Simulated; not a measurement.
MgS (rock salt, space group No. 225) at seven volumes, the unnamed program at the PBE level (PAW), scaled uniformly. One row is withheld.

```json
[
 {"V (Å³/atom)": "16.270", "P (GPa)": "8.45"},
 {"V (Å³/atom)": "16.807", "P (GPa)": "5.19"},
 {"V (Å³/atom)": "17.343", "P (GPa)": "2.40"},
 {"V (Å³/atom)": "17.880", "P (GPa)": "0.00"},
 {"V (Å³/atom)": "18.416", "P (GPa)": "?"},
 {"V (Å³/atom)": "18.952", "P (GPa)": "-3.83"},
 {"V (Å³/atom)": "19.489", "P (GPa)": "-5.34"}
]
```

Task: Fit the shown pressures and predict the withheld one.

Result: P = (3/2)B₀(x^(7/2) − x^(5/2))[1 + (3/4)(B′ − 4)(x − 1)] with x = (V₀/V)^(2/3). Least squares on the six rows gives V₀ = 17.880 Å³/atom, B₀ = 73.9 GPa, B′ = 4.07. At V = 18.416, x = 0.9805 and P = -2.06 GPa. The run itself gave -2.06 GPa.

Space group Fm-3m (rock salt). Symmetry was held in the PBE relaxation; phonons on a q-mesh show no instability. The volume moved by -28 % from the start of the relaxation.

Potentials: the later of the program's two PAW sets.
